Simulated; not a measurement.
**CmP (CsCl-type structure)**

Computed with an electronic-structure code (plane waves, PAW, 420 eV cutoff): PBEsol, scalar-relativistic, collinear spin, Γ-centred 10×10×10 mesh, 0.05 eV Gaussian smearing; PAW files: the program's generated set soft_2.

```
CELL_PARAMETERS angstrom
3.43333 0.00000 0.00000
0.00000 3.43333 0.00000
0.00000 0.00000 3.43333
ATOMIC_POSITIONS crystal
Cm 0.00000 0.00000 0.00000
P 0.50000 0.50000 0.50000
```

This is a trial structure: such lanthanide and actinide compounds mostly take the rock-salt structure.

Magnetic state: ferromagnetic, site spin moments Cm 6.63; P -0.09 μB.

Problem. Which orbitals carry the states at the Fermi level, and how many states are there?

Solution. Within 0.1 eV of it: Cm 6d 52 %, P 3p 31 %, Cm 5f 13 % (shares among the projected shells; no valence p shell of Cm is among them). The density of states at the Fermi level is about 1 states/eV per cell, averaged over 0.3 eV.

Density of states (tetrahedra, averaged over 0.3 eV; states/eV per cell of 2 atoms; energy in eV from the Fermi level):

```csv
E (eV),DOS
-6.10,0.0
-5.80,0.1
-5.50,0.1
-5.20,0.2
-4.90,0.4
-4.60,0.8
-4.30,1.5
-4.00,1.8
-3.70,2.0
-3.40,2.1
-3.10,2.7
-2.80,9.8
-2.50,8.3
-2.20,3.1
-1.90,1.8
-1.60,1.9
-1.30,1.2
-1.00,1.3
-0.70,2.1
-0.40,1.1
-0.10,1.2
0.20,0.9
0.50,2.8
0.80,5.3
1.10,8.1
1.40,5.9
1.70,3.3
2.00,1.5
2.30,1.1
2.60,1.2
2.90,1.3
3.20,1.2
3.50,1.0
3.80,1.5
4.10,1.9
```

Formal charges Cm³⁺, P³⁻ leave Cm³⁺ with an open 5f⁷ shell. The run still finds no gap: within 0.1 eV of the Fermi level the projected states are 52 % Cm 6d, 31 % P 3p, 13 % Cm 5f.

Hund's first rule gives Cm³⁺ with 7 f electrons 7 unpaired spins, a spin moment of 7 μB; the run has 6.63 μB on Cm (atomic spheres) and 7.23 f electrons on orthogonalised orbitals. The moment is close to the ion's, so in this run the shell is localised and nearly fully polarised.

Without a U the 5f levels of Cm lie too near the Fermi level, so their share of the states there, and what hangs on it, is overstated. No spin–orbit coupling, a notable omission for heavy elements. The run wasn't fully tested for a lower electronic state. Site moments are of spin, integrated over atomic spheres. Only parallel moments were tried, so the real magnetic order may be another.

The run behind this (2 atoms in its input, 2 SCF iterations) took 5.6 s on 4 threads (processor not recorded). The program was a development build.
